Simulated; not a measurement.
Starting cell, KNbO3 (tetragonal-perovskite type, space group P4mm):

```
CELL_PARAMETERS angstrom
      3.97534     0.00000     0.00000
      0.00000     3.97534     0.00000
      0.00000     0.00000     4.10753
ATOMIC_POSITIONS crystal
  Nb 0.50000 0.50000 0.45237
  K  0.00000 0.00000 0.93526
  O  0.50000 0.50000 0.90159
  O  0.50000 0.00000 0.40839
  O  0.00000 0.50000 0.40839
```

In this cell atom 5 (O, nearest neighbour Nb at 1.996 Å; its periodic images, 4.0 Å or more away, move with it) is moved by s along Cartesian [111], unit vector (0.577, 0.577, 0.577); all other atoms and the cell stay fixed.

All values below come from r2SCAN (plane waves to 500 eV, PAW, scalar-relativistic). k mesh 7×7×7 (Γ-centred), Fermi-Dirac smearing 0.05 eV. The energy includes the smearing's −TS. KNbO3 is run without spin polarisation. KNbO3 was relaxed with its symmetry unable to fall. This is a high-temperature form of KNbO3. The zero of ΔE is the undisplaced structure.

The scan covers s from -0.200 to 0.200 Å in 11 points.

Task: Is this a single well or a double well?

Result: A single well with its minimum at or next to zero displacement.

Task: What is the force constant k = d²E/ds² of this move at s = 0?

Result: 6.21 eV/Å².

(For displaced atoms, the force is minus the slope of the energy, and its curvature is a force constant, which sets phonon frequencies.)
